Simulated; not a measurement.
# Collinear states of LiTiCl3

Theory: DFT r2SCAN, scalar-relativistic, plane waves, PAW.

```
Li Ti Cl
1.0
     5.05918    0.00000    0.00000
     0.00000    5.05918    0.00000
     0.00000    0.00000    4.86032
Li Ti Cl
1 1 3
Direct
  0.50000 0.50000 0.50000
  0.00000 0.00000 0.50000
  0.00000 0.50000 0.50000
  0.50000 0.00000 0.50000
  0.00000 0.00000 0.00000
```

The plane-wave cutoff is 500 eV. The Γ-centred k-mesh is 8×8×8, the occupation rule is Gaussian smearing, 0.1 eV and the list of starting moments (μB, in atom order) is 0 1 0 0 0. The check for lower electronic states after the SCF is off.

All runs keep this geometry, which isn't relaxed for the lowest state (largest force there 0.000 eV/Å, pressure 0.4 GPa) and needn't be a stable compound; relaxing each order can shift differences of a few meV. A propagation vector, in units of the reciprocal vectors, doubles the cell, which takes an equally dense mesh. r2SCAN tends to overstate moments in metals, so a weak moment here may be absent in the real material. Site moments are spin moments in atom-centred spheres that scale with the neighbour distance. The states are those that the runs reached from these starts; a lower one can exist.

Task: Starts tried: no spin; ferromagnetic; antiferromagnetic, doubled cell, propagation vector (0, 1/2, 0). Which state comes out lowest, and what are the moments?

Result: The lowest state is antiferromagnetic, reached from the start “antiferromagnetic, doubled cell, propagation vector (0, 1/2, 0)”, with site moments (μB) Ti +1.46, Ti -1.46.

```csv
start,ends,energy above lowest (meV/atom),site moments (μB),gap on mesh (eV),P (GPa)
no spin,non-magnetic,163,none over 0.05,metal,-1.7
ferromagnetic,ferromagnetic,5.46,Ti +1.48,metal,0.6
"antiferromagnetic, doubled cell, propagation vector (0, 1/2, 0)",antiferromagnetic,0.00,"Ti +1.46, Ti -1.46",metal,0.4
```

Cost: 3 runs of about 7.1 core-minutes in all, on Intel Xeon (Skylake/Cascade Lake) (shared hosts).